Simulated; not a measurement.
Relaxed Cu3N (ReO3 type, space group Pm-3m):

```
Cu3N
1.0
    3.78721     0.00000     0.00000
    0.00000     3.78721     0.00000
    0.00000     0.00000     3.78721
N Cu
1 3
Direct
  0.00000   0.00000   0.00000
  0.50000   0.00000   0.00000
  0.00000   0.00000   0.50000
  0.00000   0.50000   0.00000
```

In this cell atom 1 (N, nearest neighbour Cu at 1.894 Å; its periodic images, 3.8 Å or more away, move with it) is moved by s along Cartesian x, unit vector (1.000, 0.000, 0.000); all other atoms and the cell stay fixed.

Computed with r2SCAN (plane waves to 500 eV, PAW, scalar-relativistic). k mesh 7×7×7 (Γ-centred), Fermi-Dirac smearing 0.05 eV. E stands for the smeared free energy. Cu3N is run without spin polarisation. Cu3N was relaxed with its symmetry unable to fall. ΔE is measured from the undisplaced structure.

```json
[
 {"s (Å)": "-0.190", "ΔE (meV/cell)": "377"},
 {"s (Å)": "-0.152", "ΔE (meV/cell)": "withheld"},
 {"s (Å)": "-0.114", "ΔE (meV/cell)": "128"},
 {"s (Å)": "-0.076", "ΔE (meV/cell)": "56"},
 {"s (Å)": "-0.038", "ΔE (meV/cell)": "14"},
 {"s (Å)": "0.000", "ΔE (meV/cell)": "0"},
 {"s (Å)": "0.038", "ΔE (meV/cell)": "14"},
 {"s (Å)": "0.076", "ΔE (meV/cell)": "56"},
 {"s (Å)": "0.114", "ΔE (meV/cell)": "128"},
 {"s (Å)": "0.152", "ΔE (meV/cell)": "withheld"},
 {"s (Å)": "0.190", "ΔE (meV/cell)": "377"}
]
```

Task: Fit an even polynomial form (powers 2, 4) to the given rows and predict ΔE at s = -0.152.

Result: Least squares on the 9 given rows: ΔE = (9528)·s² + (25360)·s⁴, in meV/cell with s in Å; root-mean-square residual 0.1 meV/cell. At -0.152 the fit gives 234 meV/cell; the calculation gives 234 meV/cell, the same to the digits shown. The quadratic term alone would give 220 meV/cell.

(A displaced cell: forces are minus the slopes of the energy, force constants its curvatures, and phonons follow from these.)
